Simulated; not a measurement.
The relaxed structure here is a generated cell of ZrC: the first start was made by placing the elements on the sites of a structure type, and the end was not matched to a known phase here, so it may be hypothetical. Known forms of ZrC include space group No. 225.

One stationary structure of ZrC. Method: PBEsol (plane waves to 420 eV, PAW, scalar-relativistic).

```cif
data_C2Zr2
_chemical_formula_sum 'Zr2 C2'
_space_group_name_H-M_alt 'P 1'
_space_group_IT_number 1
_cell_length_a 5.98164
_cell_length_b 5.98164
_cell_length_c 5.98164
_cell_angle_alpha 148.840
_cell_angle_beta 148.840
_cell_angle_gamma 44.647
loop_
_space_group_symop_operation_xyz
  'x, y, z'
loop_
_atom_site_label
_atom_site_type_symbol
_atom_site_fract_x
_atom_site_fract_y
_atom_site_fract_z
_atom_site_occupancy
Zr1 Zr 0.75000 0.25000 0.50000 1
Zr2 Zr 0.00000 0.00000 0.00000 1
C1 C 0.50000 0.50000 0.00000 1
C2 C 0.25000 0.75000 0.50000 1
```

Task: Determine the symmetry and give the standard cell with its independent sites.

Result: Space group I4₁/amd, origin choice 1 (No. 141); a = 3.2131 Å, b = 3.2131 Å, c = 11.0667 Å, α = 90.00°, β = 90.00°, γ = 90.00°

| atom | site | symmetry | x | y | z |
|---|---|---|---|---|---|
| Zr | 4a | -4m2 | 0.0000 | 0.0000 | 0.0000 |
| C | 4b | -4m2 | 0.0000 | 0.0000 | 0.5000 |

This is the AFLOW prototype AB_tI8_141_a_b ("40", as in NbP).

Task: Give the shortest distances between elements (the closest pairs, up to four, under 3.6 Å).

Result: C–Zr 2.27 Å; C–C 3.20 Å; Zr–Zr 3.20 Å.

```json
{
  "volume_per_atom": "14.28 Å³",
  "density": "6.00 g/cm³",
  "band_gap": "zero (metallic)",
  "Density of states at the Fermi level": "about 0.33 states/eV/atom (0.05 eV Fermi–Dirac broadening, 20×20×20 k-mesh)"
}
```

No spin polarisation in the result.

The run could not lower the symmetry of its start; a shaken copy of this end point relaxes with PBEsol to Fm-3m (No. 225), 1.03 eV/atom lower.
